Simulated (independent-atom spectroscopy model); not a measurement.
Calculated for a thin film: kinematic factor at the mean atomic weight, Rutherford cross section in the laboratory frame with L'Ecuyer screening, area = atoms × cross section. Energy loss, isotope splitting and nuclear resonances are left out, resolution is ideal, and atoms about as light as the ion give no peak. Conditions: 2 MeV ⁷Li ions, scattering angle 170°.

Task: Which composition gives this spectrum?

```csv
energy (keV),relative intensity
827,17.3
1443,100.0
1591,63.4
```

In this model the signal per atom, relative to the largest, is 0.0910 for the peak at 827, 0.525 for the peak at 1443, 1.00 for the peak at 1591.

A. Rb₂Sb₃S₃
B. RbSbS₂
C. Rb₂Sb₄S₇
D. Rb₃SbS₃

Result: D. Assignments: 827 S, 1443 Rb, 1591 Sb. Intensity over signal per atom gives S 17.3/0.0910 ≈ 190, Rb 100.0/0.525 ≈ 190, Sb 63.4/1.00 ≈ 63, in the ratio 3 : 3 : 1.
